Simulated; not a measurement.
Input and command of a plane-wave DFT calculation:

```yaml
crystal:
  lattice:
    - [7.5404713603, 1.0e-10, 0.0]
    - [-3.7702356802, 6.5302397545, 0.0]
    - [0.0, 0.0, 5.9079652588]
  atoms:
    - { symbol: Pt, position: [0.5, 0.5, 0.0] }
    - { symbol: Pt, position: [0.5, 0.0, 0.0] }
    - { symbol: Pt, position: [0.0, 0.5, 0.0] }
    - { symbol: Pt, position: [0.0, 0.0, 0.0] }
    - { symbol: Se, position: [0.1666666667, 0.3333333333, 0.2168471505] }
    - { symbol: Se, position: [0.1666666667, 0.8333333333, 0.2168471505] }
    - { symbol: Se, position: [0.6666666667, 0.3333333333, 0.2168471505] }
    - { symbol: Se, position: [0.6666666667, 0.8333333333, 0.2168471505] }
    - { symbol: Se, position: [0.3333333333, 0.1666666667, 0.7831528499] }
    - { symbol: Se, position: [0.3333333333, 0.6666666667, 0.7831528499] }
    - { symbol: Se, position: [0.8333333333, 0.1666666667, 0.7831528499] }
    - { symbol: Se, position: [0.8333333333, 0.6666666667, 0.7831528499] }
    - { symbol: Mg, position: [0.5, 0.5, 0.5000000004] }
basis:
  ecutwfc: 420
kpoints:
  mp_grid: { grid: [3, 3, 4] }
hamiltonian:
  xc: pbe
  dispersion: d3bj
scf:
  occupations: { method: gaussian, width: 0.1 }
output:
  forces: true
  stress: true
  eigenvalues: true
```

```bash
dft run input.yaml --threads 2 --pin off --max-ram 5120MiB --backend cpu --events-out ev --progress --plain --runs-dir out
```

Processor: Intel(R) Xeon(R) Platinum 8488C (Sapphire Rapids), 2 threads, on a host shared with other jobs.

Q: Estimate time, memory and problem size.

A: About 6.3 s on 2 threads of Intel(R) Xeon(R) Platinum 8488C (Sapphire Rapids) (shared host), peak memory 0.94 GiB. It solves 126 bands at 10 k points (the mesh reduced by the symmetry that the task leaves, which can be less than the crystal's) with about 5671 plane waves, in 8 SCF iterations.
